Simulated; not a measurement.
Input file for the program:

Input:
```yaml
crystal:
  lattice:
    - [3.4618034296, 0.0, 0.0]
    - [0.0, 6.342907119, 0.0]
    - [0.0, 0.0, 49.0]
  periodic: [true, true, false]
  atoms:
    - { symbol: Te, position: [0.0, 0.055743959, 0.3958277485] }
    - { symbol: Te, position: [0.5, 0.5453575142, 0.3842002789] }
    - { symbol: Mo, position: [0.0, 0.4447695577, 0.4241904187] }
    - { symbol: Te, position: [0.5, 0.1964886975, 0.4560165243] }
    - { symbol: Te, position: [0.0, 0.7077063184, 0.4677923641] }
    - { symbol: Mo, position: [0.5, 0.8073724633, 0.427769803] }
    - { symbol: Te, position: [0.5, 0.8035113025, 0.5439834757] }
    - { symbol: Te, position: [0.0, 0.2922936816, 0.5322076359] }
    - { symbol: Mo, position: [0.5, 0.1926275367, 0.572230197] }
    - { symbol: Te, position: [0.0, 0.944256041, 0.6041722515] }
    - { symbol: Te, position: [0.5, 0.4546424858, 0.6157997211] }
    - { symbol: Mo, position: [0.0, 0.5552304423, 0.5758095813] }
kpoints:
  mp_grid: { grid: [18, 10, 1] }
hamiltonian:
  xc: r2scan
  dispersion: d4
  pseudopotentials: { kind: paw }
scf:
  occupations: { method: gaussian, width: 0.05 }
relax:
  f_tol: 0.01
  max_steps: 80
  cell: { stress_2d_tol: 0.01 }
output:
  eigenvalues: true
```

Output (shortened):

```
Pseudopotential: Te, paw, valence charge 16
Pseudopotential: Mo, paw, valence charge 14
Functional definition: r2SCAN
Crystal: 12 atoms, lattice volume = 1075.937 Å³
Basis set: ecut = 500 eV, 27325 PW (Γ), exchange–correlation on 108×192×1440 points (64 copies of the dense FFT grid, shifted against one another)
Bands: 111, of which v1, the nominal top of the filled ones, is band 92 counted from 1 (91 counted from 0)
Symmetry: 4 space group operations
Space group: P2/m (ITA 10), of the structure as read, at distance tolerance 1.0e-4 Å
k-points: 60 of 180
SCF 1 converged in 10 iterations: F = -75834.130764 eV  dr2 = 1.43e-8
relax step   1: F+E_penalty+E_count = -75834.13076399 eV  Δ(F+E_penalty+E_count) = +0.000e0 eV  max|allowed force component| = 4.327e-2 eV/Å  Δτ_max = 0.0000 Å  P = -0.029 N/m  Ω = 1075.937 Å³  fix = [c, alpha, beta]  reactions: c +0.000 N/m; alpha +0.000 …
Crystal: 12 atoms, lattice volume = 1074.746 Å³
Basis set: ecut = 500 eV, 27317 PW (Γ), exchange–correlation on 108×192×1440 points (64 copies of the dense FFT grid, shifted against one another)
SCF 2 converged in 9 iterations: F = -75834.124904 eV  dr2 = 2.39e-8
relax step   2: F+E_penalty+E_count = -75834.12490424 eV  Δ(F+E_penalty+E_count) = +5.860e-3 eV  max|allowed force component| = 1.513e-1 eV/Å  Δτ_max = 0.0311 Å  P = +0.214 N/m  Ω = 1074.746 Å³  energy of the carried Pulay correction = +6.893e-5 eV  fix = [c, …
Crystal: 12 atoms, lattice volume = 1076.129 Å³
Basis set: ecut = 500 eV, 27357 PW (Γ), exchange–correlation on 108×192×1440 points (64 copies of the dense FFT grid, shifted against one another)
SCF 3 converged in 14 iterations: F = -75834.132473 eV  dr2 = 6.44e-13
relax step   3: F+E_penalty+E_count = -75834.13247330 eV  Δ(F+E_penalty+E_count) = -1.709e-3 eV  max|allowed force component| = 8.013e-3 eV/Å  Δτ_max = 0.0104 Å  P = +0.013 N/m  Ω = 1076.129 Å³  energy of the carried Pulay correction = -1.113e-5 eV  fix = [c, …
Crystal: 12 atoms, lattice volume = 1076.425 Å³
Basis set: ecut = 500 eV, 27345 PW (Γ), exchange–correlation on 108×192×1440 points (64 copies of the dense FFT grid, shifted against one another)
SCF 4 converged in 9 iterations: F = -75834.132573 eV  dr2 = 3.57e-9
relax step   4: F+E_penalty+E_count = -75834.13257251 eV  Δ(F+E_penalty+E_count) = -9.921e-5 eV  max|allowed force component| = 4.603e-3 eV/Å  Δτ_max = 0.0054 Å  P = +0.006 N/m  Ω = 1076.425 Å³  energy of the carried Pulay correction = -2.823e-5 eV  fix = [c, …
Crystal: 12 atoms, lattice volume = 1076.658 Å³
Basis set: ecut = 500 eV, 27353 PW (Γ), exchange–correlation on 108×192×1440 points (64 copies of the dense FFT grid, shifted against one another)
SCF 5 converged in 10 iterations: F = -75834.132540 eV  dr2 = 2.06e-11
relax step   5: F+E_penalty+E_count = -75834.13254038 eV  Δ(F+E_penalty+E_count) = +3.213e-5 eV  max|allowed force component| = 1.615e-2 eV/Å  Δτ_max = 0.0043 Å  P = +0.019 N/m  Ω = 1076.658 Å³  energy of the carried Pulay correction = -4.169e-5 eV  fix = [c, …
Crystal: 12 atoms, lattice volume = 1076.559 Å³
SCF 6 converged in 12 iterations: F = -75834.132581 eV  dr2 = 3.32e-13
relax step   6: F+E_penalty+E_count = -75834.13258100 eV  Δ(F+E_penalty+E_count) = -8.485e-6 eV  max|allowed force component| = 7.461e-4 eV/Å  Δτ_max = 0.0021 Å  P = +0.001 N/m  Ω = 1076.559 Å³  energy of the carried Pulay correction = -3.599e-5 eV  fix = [c, …
Crystal: 12 atoms, lattice volume = 1076.559 Å³
SCF 7 converged in 8 iterations: F = -75834.132630 eV  dr2 = 5.28e-13
relax step   7: F+E_penalty+E_count = -75834.13263008 eV  Δ(F+E_penalty+E_count) = -4.908e-5 eV  max|allowed force component| = 7.430e-4 eV/Å  Δτ_max = 0.0000 Å  P = +0.001 N/m  Ω = 1076.559 Å³  fix = [c, alpha, beta]  reactions: c  0.000 N/m; alpha  0.000 …
SCF converged after 8 iterations
Free energy (F): -75834.132630 eV
Harris-Foulkes:  -75834.132630 eV  (|F-HF|=1.98e-9)
Internal energy: -75834.130094 eV  (E = F + TS)
E sigma→0 (E₀):  -75834.131362 eV
Entropy (-TS):   -0.002536 eV (-0.211 meV/atom)
Fermi energy:    -4.678467 eV
--- Per-component energies (eV) ---
  E_band       = -5607.862157
  E_kinetic    = 3208.195857
  E_local      = -1090095.310753  (includes V_loc(G=0)·N_el)
  E_nonlocal   = -1909.169634
  E_hartree    = 544349.741320
  E_xc         = -1636.326575
  E_vxc        = -1919.130791  (∫ρ·V_xc dr)
  E_paw        = -50363.847256  (= ΣΔE_a)
  E_vpaw       = -3714.350915  (= ΣTr[D̂ρ^β])
  E_aug_tail   = -0.000285  (compensation charges beyond the density's cutoff)
  E_vtau       = 122.421670  (kinetic-family band-sum trace: ∫τ·v_τ [+ j·A + Jᵃ·Aᵃ] dr)
  E_ewald      = 520612.990774
  E_disp       = -1.797572  (pairwise vdW)
  E_core_change = 1.394029  (= ΣΔE_core)
  E_smearing   = -0.002536  (= −TS)
  E_closure    =  0.000000  (closes the sum)
  Σ components = -75834.132630   (vs F -75834.132630, Δ=0.00e0)
--- Forces (eV/Å), atoms counted from 1 ---
  atom   1  Te     0.00000000     0.00045850    -0.00004415
  atom   2  Te     0.00000000     0.00031986     0.00021217
  atom   3  Mo     0.00000000     0.00074301     0.00001589
  atom   4  Te     0.00000000     0.00029269    -0.00025558
  atom   5  Te     0.00000000     0.00052786     0.00003408
  atom   6  Mo     0.00000000    -0.00028475    -0.00001307
  atom   7  Te     0.00000000    -0.00029269     0.00025558
  atom   8  Te     0.00000000    -0.00052786    -0.00003408
  atom   9  Mo     0.00000000     0.00028475     0.00001307
  atom  10  Te     0.00000000    -0.00045850     0.00004415
  atom  11  Te     0.00000000    -0.00031986    -0.00021217
  atom  12  Mo     0.00000000    -0.00074301    -0.00001589
  max |Σ_I F_I| component: 1.08e-19 eV/Å
--- 2D stress c σ (N/m, compression-positive) ---
        0.003812       0.000000       0.000000
        0.000000      -0.002501       0.000000
        0.000000       0.000000       0.000000
  P = ½ c Tr σ = 0.0007 N/m
--- Band table (eV; the first three rows and the last of 60) ---
  k-point 0: bands = ["-67.7395", "-67.7395", "-67.6709", "-67.6709", "-42.5734", "-42.5734", "-42.5576", "-42.5574", "-42.5554", "-42.5554", "-42.5460", "-42.5457", "-42.5208", "-42.5208", "-42.5080", "-42.5080", "-42.5000", "-42.4997", "-42.4789", …
  k-point 1: bands = ["-67.7395", "-67.7395", "-67.6709", "-67.6709", "-42.5734", "-42.5734", "-42.5576", "-42.5574", "-42.5554", "-42.5554", "-42.5460", "-42.5457", "-42.5208", "-42.5208", "-42.5080", "-42.5080", "-42.5001", "-42.4997", "-42.4789", …
  k-point 2: bands = ["-67.7394", "-67.7394", "-67.6709", "-67.6709", "-42.5733", "-42.5733", "-42.5575", "-42.5574", "-42.5555", "-42.5554", "-42.5459", "-42.5457", "-42.5208", "-42.5207", "-42.5080", "-42.5080", "-42.5002", "-42.4998", "-42.4789", …
  k-point 59: bands = ["-67.7010", "-67.7010", "-67.6969", "-67.6969", "-42.5729", "-42.5729", "-42.5653", "-42.5650", "-42.5390", "-42.5390", "-42.5337", "-42.5337", "-42.5266", "-42.5265", "-42.5217", "-42.5216", "-42.4911", "-42.4911", "-42.4842", …
  ° read free of the cell's end (the report's vacuum.weakly_bound_levels)
--- Relaxed structure (6 steps of the walk, 4 accepted, 1 SCFs on fresh bases) ---
  F+E_penalty+E_count = -75834.13263008 eV   max|allowed force component| = 7.430e-4 eV/Å   (the final SCF, on the basis selected at the relaxed cell)
  cell:  # Å, volume = 1076.5591 Å³
    - [3.4720266065898353, 0.0, 5.613759602432889e-129]
    - [0.0, 6.327887761361052, 6.641003913070941e-115]
    - [7.945980357151459e-128, 5.130284672870615e-114, 49.0]
  atoms:
    - { symbol: Te, position: [0.0, 0.056538890901317286, 0.39603181021240386] }
    - { symbol: Te, position: [0.5, 0.547842129916895, 0.38429827777529313] }
    - { symbol: Mo, position: [0.0, 0.4468689535260394, 0.4242116034083526] }
    - { symbol: Te, position: [0.5, 0.19891743435916548, 0.45608688168037986] }
    - { symbol: Te, position: [0.0, 0.7084464851260251, 0.4679944681458777] }
    - { symbol: Mo, position: [0.5, 0.8085171229240714, 0.42804796840974446] }
    - { symbol: Te, position: [0.5, 0.8010825656408346, 0.5439131183196203] }
    - { symbol: Te, position: [0.0, 0.2915535148739748, 0.5320055318541224] }
    - { symbol: Mo, position: [0.5, 0.1914828770759288, 0.5719520315902556] }
    - { symbol: Te, position: [0.0, 0.9434611090986827, 0.6039681897875963] }
    - { symbol: Te, position: [0.5, 0.45215787008310504, 0.615701722224707] }
    - { symbol: Mo, position: [0.0, 0.5531310464739605, 0.5757883965916476] }
```

Cost: about 2.8 core-hours (a rough figure) on shared cores.

The layer was typed in or built on a layer type; whether it exists free-standing was not checked. The cell was relaxed with r²SCAN+D4 under the symmetry of its start; its stability against distortions is not shown here. No spin polarisation was allowed. Scalar-relativistic: spin–orbit coupling is off unless named, which matters more the heavier the elements.

Potentials: the later of the program's two PAW sets.

The program is a plane-wave DFT code.
